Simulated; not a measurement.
PtW (Cmcm), relaxed with PBEsol (plane waves, PAW): a = 2.6867 Å, b = 10.4886 Å, c = 4.3214 Å, α = 90.00°, β = 90.00°, γ = 90.00°.

| Quantity | Value |
|---|---|
| ΔH_f (eV/atom) | -0.20 |

Q: The same phase is relaxed and computed with PBE in the same code. What are the cell and these values now?

A: a = 2.715 Å, b = 10.623 Å, c = 4.358 Å, α = 90.00°, β = 90.00°, γ = 90.00°.

- ΔH_f (eV/atom): -0.17

Typed or built starts, not in the databases checked: PtW, Cmcm (W on 4c, Pt on 4c). All cells were relaxed under the symmetry of their starts (and spin orders); stability against distortions was not tested throughout. Named crystals with no word on spin ran without spin polarisation. Scalar-relativistic: spin–orbit coupling is off unless named, which matters more the heavier the elements.

Potentials: the earlier of the program's two PAW sets. The files were generated under PBE; for other functionals the program regenerates the frozen cores, and for LDA and PBEsol the local potential too.

The program is a plane-wave DFT code.

Formation energies count from the lowest solids of the elements computed at the same level, not from gases.
